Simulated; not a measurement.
Calculated 101Ru nuclear quadrupole resonance for RuS2

Cell: a COD entry, ions relaxed with PBE at fixed cell.

Space group Pa-3 (No. 205); a = 5.6106 Å.

| site | Wyckoff | site symmetry | x | y | z |
| --- | --- | --- | --- | --- | --- |
| Ru | 4a | .-3. | 0.0000 | 0.0000 | 0.0000 |
| S | 8c | .3. | 0.3868 | 0.3868 | 0.3868 |

One atom of each set is listed.

The numbers come from a DFT calculation (r2SCAN, plane waves and PAW, scalar-relativistic, collinear spin, 500 eV cutoff, Γ-centred 5×5×5 k-points, Fermi–Dirac smearing 0.02 eV). Start moments as typed (μB): 2 on each Ru, none on the rest.

101Ru: I = 5/2, Q = 457.0 mb (year-2017 value). Static lattice, zero field.

(1) At which frequencies do the 101Ru NQR lines lie?

(2) And for ⁹⁹Ru (I = 5/2, Q = 79.00 mb) on Ru?

## Answers

(1) For I = 5/2 and η = 0 the lines are 3|C_Q|/20 and twice that; η pulls their ratio below 2.

```json
{"site": "Ru", "atoms": "4", "V_zz (10²¹ V/m²)": "-4.69", "C_Q (MHz)": "-51.9", "η": "0.00", "line frequencies (MHz)": "7.78, 15.6"}
```

(2) C_Q scales with Q to -8.97 MHz, with lines at 1.35, 2.69 MHz.

An axis of threefold or higher order runs through Ru, so V_zz lies along it and η is zero.

The program didn't check the stability of this electronic state in full, so a lower one may lie near. Without spin–orbit coupling (the program notes it for Ru) the gradients can shift by some per cent, and by up to a factor of two, as the program warns. With these PAW files V_zz is typically within 2 to 3 % of all-electron values, but misses above 10 % occur on Ru. The start moments die out, and the run ends without spin.

Run time: the run behind this (12 atoms in its input) took 3.2 min (wall time) on one thread of Arm Neoverse N1, with a peak memory of 1 GiB. Command: `dft run input.yaml --threads 1 --pin off --max-ram 3072MiB --backend cpu --events-out ev --progress --plain --runs-dir out`. The host was shared with other jobs. The program was a development build.
